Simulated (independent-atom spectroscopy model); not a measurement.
# Microprobe k-ratios of CoSn

Material: CoSn, density 8.866 g/cm³ (from a DFT-relaxed cell). Simulated microprobe data: single-scattering Monte Carlo (8000 tracks, Dirac elastic cross sections, Joy-Luo stopping), k-ratios against notional pure-element standards, absorption on the way out, no fluorescence or Coster-Kronig feeding. H to Be give no line.

Beam 15 keV at normal incidence, take-off angle 52.5°.

| line | mass share (%) | k-ratio | k / mass fraction | escaping fraction | mean depth (nm) |
| --- | --- | --- | --- | --- | --- |
| Co Kα | 33.2 | 0.357 | 1.08 | 0.96 | 140 |
| Sn Lα | 66.8 | 0.642 | 0.96 | 0.92 | 180 |

Run: 0.56 s of CPU time on 1 thread of Intel(R) Xeon(R) Processor @ 2.60GHz (shared host), peak memory 0.87 GiB. The time includes the standards where they had not yet been cached.
